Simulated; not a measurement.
The relaxed structure here is a generated cell of TiAl: the first start was made by placing the elements on the sites of a structure type, and the end was not matched to a known phase here, so it may be hypothetical. Known forms of TiAl include space group No. 123.

One stationary structure of TiAl. Space group P6₃/mmc (No. 194). Computed with r2SCAN (plane waves to 500 eV, PAW, scalar-relativistic).

```cif
data_Al4Ti4
_chemical_formula_sum 'Ti4 Al4'
_space_group_name_H-M_alt 'P63/mmc'
_space_group_IT_number 194
_space_group_name_Hall '-P 6c 2c'
_cell_length_a 2.87784
_cell_length_b 2.87784
_cell_length_c 18.51262
_cell_angle_alpha 90.000
_cell_angle_beta 90.000
_cell_angle_gamma 120.000
loop_
_atom_site_label
_atom_site_type_symbol
_atom_site_symmetry_multiplicity
_atom_site_Wyckoff_symbol
_atom_site_fract_x
_atom_site_fract_y
_atom_site_fract_z
_atom_site_occupancy
Ti1 Ti 4 f 0.33333 0.66667 0.12608 1
Al1 Al 2 a 0.00000 0.00000 0.00000 1
Al2 Al 2 d 0.66667 0.33333 0.25000 1
```

```yaml
volume_per_atom: 16.60 Å³
band_gap: no gap (metallic)
Density of states at the Fermi level: about 1.2 states/eV/atom (0.05 eV Fermi–Dirac broadening, 19×19×3 k-mesh)
shortest_distances: Al–Ti 2.83 Å; Ti–Ti 2.88 Å; Al–Al 2.88 Å
k-mesh: 19×19×3
```

No spin polarisation in the result.

The run could not lose the symmetry of its start: the end is stationary, and may be a saddle point rather than a minimum.
